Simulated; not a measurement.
BaO (rock salt, Fm-3m) at seven volumes, plane-wave PAW HSE06, scaled uniformly. One row is withheld.

| V (Å³/atom) | P (GPa) | gap on the k-mesh (eV) |
|---|---|---|
| 19.249 | 8.83 | 2.92 |
| 19.884 | ? | ? |
| 20.519 | 2.47 | 3.19 |
| 21.153 | 0.00 | 3.30 |
| 21.788 | -2.08 | 3.39 |
| 22.422 | -3.84 | 3.47 |
| 23.057 | -5.33 | 3.55 |

Fit the shown pressures and predict the withheld one.

P = (3/2)B₀(x^(7/2) − x^(5/2))[1 + (3/4)(B′ − 4)(x − 1)] with x = (V₀/V)^(2/3). Least squares on the six rows gives V₀ = 21.154 Å³/atom, B₀ = 75.3 GPa, B′ = 4.57. At V = 19.884, x = 1.0421 and P = 5.37 GPa. The run itself gave 5.38 GPa.

Do the same for the gap.

A parabola in y = ln(V/V₀) gives E_g = 3.30 + (3.4)y + (-6)y² eV, coefficients rounded; at y = -0.0619 the unrounded fit gives 3.06 eV. The run gave 3.06 eV.

The HSE06 relaxation kept the symmetry of its start. Spin–orbit coupling is left out wherever it is not named.

Potentials: the later of the program's two PAW sets.
